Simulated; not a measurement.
Formation energies at 0 K from plane-wave PAW r²SCAN, against the elements in the same set-up, with no fitted corrections:

```tsv
phase	ΔH_f (eV/atom)
CaZn2, Imma (Ca on 4e, Zn on 8h)	-0.317
CaZn, Cmcm (Ca on 4c, Zn on 4c)	-0.250
CaZn5, P6/mmm (Ca on 1a, Zn on 3g, Zn on 2c)	-0.263
```

Is CaZn5, P6/mmm (Ca on 1a, Zn on 3g, Zn on 2c) stable against these phases and the elements?

The lowest competing mixture is 0.50 CaZn2 + 0.50 Zn (fractions of atoms) at -0.158 eV/atom, so it lies 105 meV/atom below it and is stable within this set. The full set behind this holds at least three quarters of the ordered compounds of these elements in the selection from the Crystallography Open Database that was checked; others could change the result.

Standing as an ambient phase not checked: CaZn5, P6/mmm (Ca on 1a, Zn on 3g, Zn on 2c); CaZn2, Imma (Ca on 4e, Zn on 8h); CaZn, Cmcm (Ca on 4c, Zn on 4c). All cells were relaxed under the symmetry of their starts (and spin orders); stability against distortions was not tested throughout.

Potentials: the later of the program's two PAW sets.

Formation energies count from the lowest solids of the elements computed at the same level, not from gases.
